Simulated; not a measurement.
A starting guess for Y$_{2}$C:

```xyz
3
Lattice="3.4730 0.0000 0.0000 -1.7365 3.0077 0.0000 0.0000 0.0000 5.6026" Properties=species:S:1:pos:R:3 pbc="T T T"
C      0.0000     0.0000     0.0000
Y      0.0000     2.0051     1.4119
Y      1.7365     1.0026     4.1907
```

Q: What pressure and largest force component does the unnamed program at the PBEsol level (PAW) find here?

A: 4.6 GPa and 2.13 eV/Å.

Q: Cell and atoms are relaxed under the start's symmetry. What changes?

A: The volume grows by 15.4 % and the energy changes by -179 meV/atom; space group P-3m1. Structure at the end of this first relaxation, on a coarse k-mesh:
```xyz
3
Lattice="3.5418 0.0000 0.0000 -1.7709 3.0673 0.0000 0.0000 0.0000 6.2155" Properties=species:S:1:pos:R:3 pbc="T T T"
C      0.0000     0.0000     0.0000
Y      0.0000     2.0448     1.3391
Y      1.7709     1.0224     4.8765
```

A made-up cell: these elements were put on the sites of a structure type; neither database checked (COD, Materials Project) lists it. COD files the formula under space group No. 166. Its standing as an ambient phase is unchecked. The PBEsol relaxation kept the symmetry of its start; whether a distortion lowers the energy is not shown. The run is not spin-polarised.

Potentials: the earlier of the program's two PAW sets. The files were generated under PBE; for other functionals the program regenerates the frozen cores, and for LDA and PBEsol the local potential too.
